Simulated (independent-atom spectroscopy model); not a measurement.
## X-ray fluorescence of Yb₃InC

Material: Yb₃InC, density 8.263 g/cm³ (from a DFT-relaxed cell). Calculated with the Sherman equation for a thick sample under monochromatic light: primary fluorescence only, ideal detector. Only a fixed set of main lines is modelled (Kα, Kβ; from Sc Lℓ, Lη, Lα, Lβ1-4,6,15, Lγ1-3; from Gd Mα and Mβ, which are rough), and Siegbahn partners within 80 eV are merged at their weighted mean. Lines under 1 keV or 0.3 % are left out.

Conditions: 17.479 keV photons, incidence 90°, take-off 30° from the surface.

```
energy (keV)  assignment  relative intensity  depth (μm)
       1.522    Yb Mα1,2                 2.3        0.37
       1.570       Yb Mβ                0.31        0.18
       3.286    In Lα1,2                0.53        0.51
       6.545       Yb Lℓ                 3.4         2.0
       7.411    Yb Lα1,2               100.0         2.7
       7.580       Yb Lη                 1.7         2.8
       8.313      Yb Lβ4                14.3         3.4
       8.402      Yb Lβ1                78.8         3.5
       8.456      Yb Lβ6                 1.4         3.5
       8.537      Yb Lβ3                20.0         3.6
       8.757   Yb Lβ2,15                24.2         3.8
       9.780      Yb Lγ1                10.2         2.5
      10.121    Yb Lγ2,3                 5.1         2.1
```

The depth is the 1/e sampling depth of each line in this geometry.

No peak is listed for C: its lines are not excited, lie outside the range or fall under the cut.
